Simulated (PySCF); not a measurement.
A molecule has these computed properties:

| Property | Result |
|---|---|
| dipole moment (B3LYP/def2-TZVPD, PySCF; gas phase, geometry PBE0-D3(BJ)/def2-TZVPD) | 4.99 D |
| dipole moment (M06-2X/def2-TZVPD, PySCF; gas phase, geometry PBE0-D3(BJ)/def2-TZVPD) | 5.55 D |
| orbital gap (PBE/def2-TZVPD, PySCF; gas phase, geometry PBE0-D3(BJ)/def2-TZVPD) | 2.08 eV |
| mean static polarisability (PBE/def2-TZVPD, PySCF; gas phase, geometry PBE0-D3(BJ)/def2-TZVPD) | 41.7 bohr³ |
| mean static polarisability (B3LYP/def2-TZVPD, PySCF; gas phase, geometry PBE0-D3(BJ)/def2-TZVPD) | 38.6 bohr³ |
| orbital gap (B3LYP/def2-TZVPD, PySCF; gas phase, geometry PBE0-D3(BJ)/def2-TZVPD) | 3.91 eV |
| highest occupied level (r2SCAN/def2-TZVPD, PySCF; gas phase, geometry PBE0-D3(BJ)/def2-TZVPD) | -6.21 eV |
| orbital gap (M06-2X/def2-TZVPD, PySCF; gas phase, geometry PBE0-D3(BJ)/def2-TZVPD) | 6.48 eV |
| highest occupied level (B3LYP/def2-TZVPD, PySCF; gas phase, geometry PBE0-D3(BJ)/def2-TZVPD) | -7.35 eV |

**Question.** Identify it.
A) Cl2Sn (SMILES [Cl][Sn][Cl])
B) CH2Cl⁺ cation (SMILES [CH2+]Cl)
C) ClCu (SMILES [Cl][Cu])
D) CuF (SMILES [F][Cu])

**Answer.** C, ClCu (SMILES [Cl][Cu]). The others differ: the CH2Cl⁺ cation (SMILES [CH2+]Cl) has mean static polarisability 21.5 bohr³ (PBE/def2-TZVPD, PySCF; gas phase, geometry B3LYP-D3(BJ)/def2-TZVP) and orbital gap 2.98 eV (PBE/def2-TZVPD, PySCF; gas phase, geometry B3LYP-D3(BJ)/def2-TZVP); CuF (SMILES [F][Cu]) has mean static polarisability 22.4 bohr³ (B3LYP/def2-TZVPD, PySCF) and mean static polarisability 26.2 bohr³ (PBE/def2-TZVPD, PySCF); Cl2Sn (SMILES [Cl][Sn][Cl]) has mean static polarisability 72.8 bohr³ (PBE/def2-TZVPD, PySCF; gas phase, geometry PBE0-D3(BJ)/def2-TZVP) and orbital gap 3.19 eV (PBE/def2-TZVPD, PySCF; gas phase, geometry PBE0-D3(BJ)/def2-TZVP).
